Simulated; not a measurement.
MgGa2O4:
```
CELL_PARAMETERS angstrom
      0.00000     4.22474     4.22474
      4.22474     0.00000     4.22474
      4.22474     4.22474     0.00000
ATOMIC_POSITIONS crystal
  Ga 0.62500 0.62500 0.62500
  Ga 0.12500 0.62500 0.62500
  Ga 0.62500 0.12500 0.62500
  Ga 0.62500 0.62500 0.12500
  Mg 0.25000 0.25000 0.25000
  Mg 0.00000 0.00000 0.00000
  O  0.86393 0.86393 0.86393
  O  0.40820 0.86393 0.86393
  O  0.86393 0.40820 0.86393
  O  0.86393 0.86393 0.40820
  O  0.38607 0.38607 0.38607
  O  0.84180 0.38607 0.38607
  O  0.38607 0.84180 0.38607
  O  0.38607 0.38607 0.84180
```

Relaxed with PBE.

Task: Map the electron localisation function on the plane through (0.625, 0.625, 0.625) spanned by u = [1, 0, 0] and v = [-1, 1, 1] in lattice vectors, from plane-wave PAW PBE.

Result: x is the fraction of u, y of v (the angle between them is 90°; rows are the nearest grid lines); atoms in the plane: Ga at (0.00, 0.00), Ga at (0.50, 0.00), Mg at (0.25, 0.62), Mg at (0.75, 0.38), O at (0.48, 0.24), O at (0.02, 0.24), O at (0.52, 0.76), O at (0.98, 0.76).
```
|@ ..::....::.. @ ..::....::.. @|
|...:::....:::.....::......::...|
|:::::......:::::::::......:::::|
|==-::......::-====-:......:-===|
|%%%#+-....-+#%%%%%#*=:..:=*#%%%|
|=#%%#+:..:+#%%#=-*#%*-..-*%#*-=|
|=#%%#=....=#%%#=-+#%*-..-*%#+-=|
|%%%#:.:--:.:#%%%%%%#+:..:+#%%%%|
|##=.:==--==:.=##**+-:....:-+**#|
|::..:==--==:..:::............::|
|.....-====-....................|
|...............................|
|...............................|
|....................-====-.....|
|::............:::..:==--==:..::|
|#**+-:....:-+**##=.:==--==:.=##|
|%%%%#+:..:+#%%%%%%#:.:--:.:#%%%|
|=-+#%*-..-*%#+-=#%%#=....=#%%#=|
|=-*#%*-..-*%#*-=#%%#+:..:+#%%#=|
|%%%#*=:..:=*#%%%%%#+-....-+#%%%|
|===-:......:-====-::......::-==|
|:::::......:::::::::......:::::|
|...::......::.....:::....:::...|
|@ ..::....::.. @ ..::....::.. @|
```
Scale: ten equal steps from -0.103 (start of ' ') to 1.00 (end of '@'), in the order ' .:-=+*#%@'; x runs from 0.000 to 1.00, y from 0.000 (bottom) to 1.00 (top).

The density is the valence pseudo-density with augmentation charge, so density and ELF within about 1 Å of a nucleus are not all-electron values.

Space group Fd-3m (spinel). The PBE relaxation kept the symmetry of its start.

Potentials: the later of the program's two PAW sets.
